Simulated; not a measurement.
# Electric field gradients in SiMo3

The cell is a COD entry, its atoms then relaxed with PBE in this cell.

Space group Pm-3n (No. 223); a = 4.8930 Å.

```
site  Wyckoff  site symmetry       x       y       z
  Si       2a           m-3.  0.0000  0.0000  0.0000
  Mo       6c          -4m.2  0.2500  0.0000  0.5000
```

One atom of each set is listed.

All values are calculated (DFT, r2SCAN, plane waves and PAW, scalar-relativistic, 500 eV cutoff, Γ-centred 10×10×10 k-points, Fermi–Dirac smearing 0.05 eV), not measured.

V_zz is the principal component of the electric field gradient with the largest magnitude, η = (V_xx − V_yy)/V_zz and C_Q = eQV_zz/h. ν_Q = 3|C_Q|/[2I(2I − 1)].

97Mo: I = 5/2, Q = 255.0 mb. Quadrupole moments are those of Pyykkö's year-2017 table.

```csv
site,atoms,first shell,C_Q (MHz),η,ν_Q (MHz)
Mo,6,"10 Mo at 2.45–3.00 Å, 4 Si at 2.74 Å",27.9,0.00,4.19
```

An axis of threefold or higher order runs through Mo, so V_zz lies along it and η is zero.

Si has no stable isotope with a ground-state quadrupole moment in the table, so these sites are left out.

The run finds no gap above 0.1 eV (a metal, or nearly one), so the gradients can move by 10 % or more with the k-mesh. Without spin–orbit coupling (the program notes it for Mo) the gradients can shift by some per cent, and by up to a factor of two, as the program warns.

The run took 22 s of wall time (22 s of CPU time) and 0.8 GiB at its peak, on 1 thread of Intel Xeon 6975P-C (Granite Rapids) (x86_64; 16 cores open to the job, memory cap 3.0 GiB, no GPU), a shared host with a load of 0.4 a core.
